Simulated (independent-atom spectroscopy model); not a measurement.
## Electron backscattering and penetration of CaMn₂F₁₀

Material: CaMn₂F₁₀, density 2.871 g/cm³ (from a DFT-relaxed cell). Monte Carlo simulation with 6000 electron tracks, free-atom Dirac elastic cross sections and the Joy-Luo stopping power; no straggling, secondaries or channelling.

Beam tilt 0° from the normal.

```csv
beam (keV),backscatter coefficient,mean exit energy / beam energy,depth holding 99 % of tracks (nm),median deposition depth (nm),radius holding 90 % of exits (nm)
2,0.19,0.63,70,25,39
7,0.17,0.61,530,190,320
25,0.16,0.61,4600,1700,2900
```

Run: 1.0 s of CPU time on 1 thread of Intel(R) Xeon(R) Processor @ 2.60GHz (shared host), peak memory 0.87 GiB.
